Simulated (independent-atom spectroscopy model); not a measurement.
## X-ray reflectivity of Bi₂Se₃ / AlAs / Be / ZnO / Al₂O₃

Simulated: specular X-ray reflectivity by Parratt recursion with Névot-Croce roughness and Henke factors; no beam divergence or background; θ is the grazing angle of incidence, not 2θ. Photon energy 8047.8 eV; layers from the top.

```tsv
layer	density (g/cm³)	thickness (nm)	roughness of its top (nm)
Bi₂Se₃	6.76	26.7	0.4
AlAs	3.49	21.6	0.21
Be	1.73	8.16	0.26
ZnO	5.27	3.2	0.29
Al₂O₃	3.95	substrate	0.29
```

(θ (°), log₁₀ R): (0.070, -0.02), (0.090, -0.02), (0.110, -0.03), (0.130, -0.03), (0.150, -0.04), (0.170, -0.04), (0.190, -0.05), (0.210, -0.06), (0.230, -0.07), (0.250, -0.08), (0.270, -0.10), (0.290, -0.13), (0.310, -0.17), (0.330, -0.26), (0.350, -0.56), (0.370, -0.87), (0.390, -1.04), (0.410, -1.11), (0.430, -0.94), (0.450, -1.42), (0.470, -2.10), (0.490, -1.47), (0.510, -1.67), (0.530, -1.75), (0.550, -1.57), (0.570, -1.88), (0.590, -2.79), (0.610, -2.13), (0.630, -2.17), (0.650, -2.43), (0.670, -1.96), (0.690, -1.89), (0.710, -2.45), (0.730, -3.34), (0.750, -2.31), (0.770, -2.44), (0.790, -3.49), (0.810, -2.41), (0.830, -2.13), (0.850, -2.40), (0.870, -3.90), (0.890, -2.94), (0.910, -2.67), (0.930, -3.18), (0.950, -3.23), (0.970, -2.64), (0.990, -2.65), (1.010, -3.18), (1.030, -3.91), (1.050, -3.38)

The reflectivity stays below one half from 0.35° on. Away from its ends the grid shows 10 minima deeper than 0.02 in log₁₀ R, and log₁₀ R is -3.4 at 1.05°. Above the critical angle this step would barely resolve the fastest fringes.
